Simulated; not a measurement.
## CmCoSi (BaPtSb-type structure)

The computed numbers are results of LDA, scalar-relativistic (collinear spin) in a plane-wave PAW code at 420 eV, Γ-centred 10×10×8 mesh, 0.05 eV Gaussian smearing; PAW files: the program's generated set soft_2.

```
Cm Co Si
1.0
     3.93325    0.00000    0.00000
    -1.96662    3.40629    0.00000
     0.00000    0.00000    3.76969
Cm Co Si
1 1 1
Direct
  0.00000 0.00000 0.00000
  0.66667 0.33333 0.50000
  0.33333 0.66667 0.50000
```

The start was a prototype's sites filled with these elements, not a measured cell.

Magnetic state: ferromagnetic, site spin moments Cm 6.44; Co -0.08 μB.

The run above is the reference. The same cell was run again with other input settings; several of them aren't fit for production, so the rows show the settings' effect and aren't properties of the material.

| keys changed | outcome | ΔE (meV/atom) | P (GPa) | gap on the mesh (eV) | cell moment (μB) | largest force component (eV/Å) | SCF iterations | rough core-seconds | new warnings |
| --- | --- | --- | --- | --- | --- | --- | --- | --- | --- |
| none (reference) | converged | 0.0 | -0.1 | metal | 6.58 | 0.000 | – | – | – |
| scf.lower_state_search: "off"; hamiltonian.dispersion: "d3bj"; scf.initial_density.chi_scale: 0.3 | converged | – | -7.2 | metal | 6.58 | 0.000 | 21 | 80 | dispersion damping borrowed |

ΔE is the energy with the smearing extrapolated to zero. It is left out where the change alters the Hamiltonian or the spin treatment. The varied runs start from atomic densities (corrected by the program's trained start where that serves), with the default search for lower states unless a row changes it, while the reference went on from a saved state, so a magnet may end in another state whatever the setting.

(1) What happens with these changes: basis.ecutwfc: 420 → "450 eV"; scf.mixing.algorithm: "msr1"; scf.mixing.beta: 0.2?

Answer:

(1) outcome converged, ΔE (meV/atom) -1.1, P (GPa) -0.1, gap on the mesh (eV) metal, cell moment (μB) 6.58, largest force component (eV/Å) 0.000, SCF iterations 16, rough core-seconds 70.

The pair part of a dispersion correction pulls inward (a three-body part mostly pushes out), and in metals and ionic crystals with large ions it often overbinds.

Of the reference: Without a U the 5f levels of Cm lie too near the Fermi level, so their share of the states there, and what hangs on it, is overstated. For elements this heavy, spin–orbit coupling would shift levels and gaps; it isn't included here. Site moments are of spin, integrated over atomic spheres.

Hardware for the timed run behind this: 4 threads of Arm Neoverse N1. The host was shared with other jobs. The program was a development build.
